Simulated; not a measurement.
Input and command of a calculation (plane waves; scalar-relativistic PAW potentials unless the input names others):

```yaml
crystal:
  lattice:
    - [0.0, 3.0878138043, 3.0878138043]
    - [3.0878138043, 0.0, 3.0878138043]
    - [3.0878138043, 3.0878138043, 0.0]
  atoms:
    - { symbol: Ru, position: [0.5, 0.5, 0.5], spin: 0.68 }
    - { symbol: Ru, position: [0.25, 0.25, 0.25], spin: 0.68 }
    - { symbol: Ru, position: [0.75, 0.75, 0.75], spin: 0.68 }
    - { symbol: Se, position: [0.0, 0.0, 0.0] }
basis:
  ecutwfc: 420
kpoints:
  mp_grid: { grid: [14, 14, 14] }
hamiltonian:
  xc: pbe
scf:
  occupations: { method: fermi_dirac, width: 0.3 }
  n_extra_bands: 0
  max_iter: 60
output:
  forces: true
  eigenvalues: true
  stress: true
magnetization:
  spin_polarized: true
```

```bash
dft run input.yaml --threads 1 --pin off --max-ram 2560MiB --backend cpu --events-out ev --progress --plain --runs-dir out
```

**Question.** What will the program do with this input?

**Answer.** The program refuses it, because of too few bands (scf.n_extra_bands: not typed → 0). Also changed, but not at fault: scf.occupations: {"method": "gaussian", "width": 0.1} → {"method": "fermi_dirac", "width": 0.3}. With the sound run's settings it is accepted.

Abridged log:
```
Error: inconsistent input (scf.n_extra_bands): n_bands = 32 cannot host the net starting moment |Σ_I m_I| = 2.0400 μB: with N_el = 64 the majority spin channel must hold (N_el + |M|)/2 = 33.0200 electrons at no more than one per band — at least 34 bands (32 bands cap the reachable moment at 2·n_bands − N_el = 0.0000 μB); raise scf.n_extra_bands until at least 34 bands are solved (omitted, it auto-derives to 42)
```